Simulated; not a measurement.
AlV$_{2}$C (MAX-211 type, space group P6_3/mmc)

```xyz
8
Lattice="2.9052 0.0000 0.0000 -1.4526 2.5160 0.0000 0.0000 0.0000 13.1344" Properties=species:S:1:pos:R:3 pbc="T T T"
Al     0.0000     1.6773     9.8508
Al     1.4526     0.8387     3.2836
V      0.0000     1.6773     1.1192
V      1.4526     0.8387     7.6864
V      1.4526     0.8387    12.0152
V      0.0000     1.6773     5.4480
C      0.0000     0.0000     0.0000
C      0.0000     0.0000     6.5672
```

This relaxed cell (volume V₀) is scaled evenly in all directions, its shape held. The atoms relax within the cell's symmetry.

These are PBE (plane waves to 420 eV, PAW, scalar-relativistic) values and carry that method's errors. k mesh 19×19×4 (Γ-centred), Fermi-Dirac smearing 0.05 eV. The energy includes the smearing's −TS. Stress and pressure are positive under compression. AlV2C is run without spin polarisation. AlV2C was placed on the MAX-211 prototype, the structure of the known MAX phase V2AlC. AlV2C was relaxed with its symmetry unable to fall. ΔE is measured from the relaxed starting cell.

```csv
V (Å³/cell),ΔE (kJ/mol of atoms),P (GPa)
80.64,[?],44.0
83.72,13.0,31.9
86.79,[?],21.7
89.86,[?],13.2
92.93,0.7,6.0
96.00,0.0,0.0
99.08,0.6,-5.0
102.15,[?],-9.2
105.22,4.8,-12.6
108.29,8.0,-15.5
111.36,11.9,-17.9
```

Q: Some entries are withheld; supply them.

A: 
- 80.64, ΔE (kJ/mol of atoms): 21.8
- 86.79, ΔE (kJ/mol of atoms): 6.9
- 89.86, ΔE (kJ/mol of atoms): 2.9
- 102.15, ΔE (kJ/mol of atoms): 2.2

(Under strain, the slope of the energy per volume gives the stress and its curvature an elastic modulus.)
